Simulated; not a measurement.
GeS:
```cif
data_Ge4S4
_chemical_formula_sum 'Ge4 S4'
_space_group_name_H-M_alt 'Pnma'
_space_group_IT_number 62
_space_group_name_Hall '-P 2ac 2n'
_cell_length_a 8.23731
_cell_length_b 3.64039
_cell_length_c 5.85896
_cell_angle_alpha 90.000
_cell_angle_beta 90.000
_cell_angle_gamma 90.000
loop_
_atom_site_label
_atom_site_type_symbol
_atom_site_symmetry_multiplicity
_atom_site_Wyckoff_symbol
_atom_site_fract_x
_atom_site_fract_y
_atom_site_fract_z
_atom_site_occupancy
Ge1 Ge 4 c 0.01983 0.25000 0.74178 1
S1 S 4 c 0.32694 0.25000 0.42125 1
```

Relaxed at zero pressure with PBE (plane waves, PAW).

**Question.** The volume is raised by 9 % and shape and atoms relax at that volume. What pressure results, and how do the axes share the change?

**Answer.** -0.9 GPa; a 5.4 %, b -0.3 %, c 3.7 %; the energy rises by 7 meV/atom.

**Question.** Give the new structure.

**Answer.** 
Space group Pnma (No. 62); a = 8.684 Å, b = 3.629 Å, c = 6.077 Å, α = 90.00°, β = 90.00°, γ = 90.00°

```tsv
atom	site	symmetry	x	y	z
Ge	4c	.m.	0.0288	0.2500	0.7548
S	4c	.m.	0.3312	0.2500	0.4374
```

The phase is kept; no other phase was compared at this pressure.

The PBE relaxation kept the symmetry of its start. The volume moved by 57 % from the start of the relaxation.

Potentials: the later of the program's two PAW sets.
